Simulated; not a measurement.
Total density of states per atom from DFT-PBEsol with PAW potentials, in 0.25 eV bins, energy from the Fermi level:

(E (eV), states/eV/atom): (-7.85, 0.21); (-7.60, 0.20); (-7.35, 0.20); (-7.10, 0.31); (-6.85, 0.43); (-6.60, 0.37); (-6.35, 0.44); (-6.10, 0.41); (-5.85, 0.38); (-5.60, 0.39); (-5.35, 0.51); (-5.10, 0.57); (-4.85, 0.69); (-4.60, 1.06); (-4.35, 0.86); (-4.10, 0.52); (-3.85, 0.33); (-3.60, 0.30); (-3.35, 0.28); (-3.10, 0.21); (-2.85, 0.15); (-2.60, 0.13); (-2.35, 0.17); (-2.10, 0.35); (-1.85, 0.53); (-1.60, 0.54); (-1.35, 0.59); (-1.10, 0.61); (-0.85, 0.51); (-0.60, 0.44); (-0.35, 0.34); (-0.10, 0.29); (0.15, 0.24); (0.40, 0.29); (0.65, 0.30); (0.90, 0.32); (1.15, 0.37); (1.40, 0.37); (1.65, 0.43); (1.90, 0.43); (2.15, 0.57); (2.40, 0.54); (2.65, 0.67); (2.90, 0.67); (3.15, 0.67); (3.40, 0.63); (3.65, 0.51); (3.90, 0.44); (4.15, 0.39); (4.40, 0.43); (4.65, 0.44)

Q: Which of these materials gives this?
A. WC, rock salt
B. Si3N4, I-43d (N on 16c, Si on 12b)
C. SiO2, P4_32_12 (Si on 4a, O on 8b)
D. SiB2W2, Cmmm (Si on 2a, W on 4j, B on 4i)

A: D, SiB2W2, Cmmm (Si on 2a, W on 4j, B on 4i). Within 0.5 eV of the Fermi level: W 5d 64 %, B 2p 12 %, Si 3s 9 %, Si 3p 7 %. Projections are on Löwdin-orthogonalised atomic valence shells; empty p or d shells of many metals are not among them.

The start of the workflow was typed in or built on a structure type; neither database checked (COD, Materials Project) lists it. Whether it is the stable phase at ambient conditions was not checked. Symmetry was held in the PBEsol relaxation; its stability against distortions is not shown here. The run is not spin-polarised. Scalar-relativistic: spin–orbit coupling is off unless named, which matters more the heavier the elements.

Potentials: the earlier of the program's two PAW sets. The files were generated under PBE; for other functionals the program regenerates the frozen cores, and for LDA and PBEsol the local potential too.
